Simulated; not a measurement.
ZrO2 (P4_2/nmc), relaxed and computed with several functionals (plane waves, PAW). Much of their spread follows the volume that each gives.

```tsv
functional	V (Å³/atom)	B₀ by P(V) fit (GPa)
PBEsol	11.09	181
LDA	10.78	203
HSE06	11.16	177
PBE	11.54	?
r²SCAN	11.30	179
```

Q: Fit a straight line to ln B₀ against ln V and predict the withheld value.

A: Least squares on the 4 shown rows: ln B₀ = -2.96 × ln V + (12.338), with a scatter of 2 %. For PBE this gives 164. The run itself gave 153, further off than the scatter. PBE's volume lies beyond the range of the fitted rows, and a line through four points is uncertain there, so the miss alone doesn't show that PBE behaves differently.

Not the usual ambient phase: ZrO2, P4_2/nmc (Zr on 2a, O on 4d). All cells were relaxed under the symmetry of their starts (and spin orders); stability against distortions was not tested throughout. Rows with no word on spin ran without spin polarisation. Scalar-relativistic: spin–orbit coupling is off unless named, which matters more the heavier the elements.

Potentials: the later of the program's two PAW sets.

The program is a plane-wave DFT code.
